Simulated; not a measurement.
According to PBEsol in a plane-wave PAW code, As in the diamond structure (Fd-3m) relaxes to a = 6.002 Å. As has 4 nearest neighbours from 2.60 Å (tetrahedral).

Electronic character: metallic (no gap). Gap from PBEsol with spin–orbit coupling: none (metallic).

An equation-of-state fit gives a bulk modulus of 50.3 GPa. The relaxed-ion elastic constants in GPa are C11 = 38.4, C12 = 58.8, C44 = -35.1. The highest mode at Γ lies at 202 cm⁻¹.

The start of the workflow was typed in or built on a structure type; neither database checked (COD, Materials Project) lists it. It is not the phase usual at ambient conditions (space group No. 166). Symmetry was held in the PBEsol relaxation. At this level the phase is mechanically unstable. As this level gives no gap, shear constants depend on the k-mesh and smearing (Fermi–Dirac, 0.1 eV here). As this level gives no gap, phonon frequencies hold no LO–TO term and depend on the k-mesh and smearing (Fermi–Dirac, 0.1 eV here). Spin–orbit coupling is left out wherever it is not named.

Potentials: the earlier of the program's two PAW sets. The files were generated under PBE; for other functionals the program regenerates the frozen cores, and for LDA and PBEsol the local potential too.
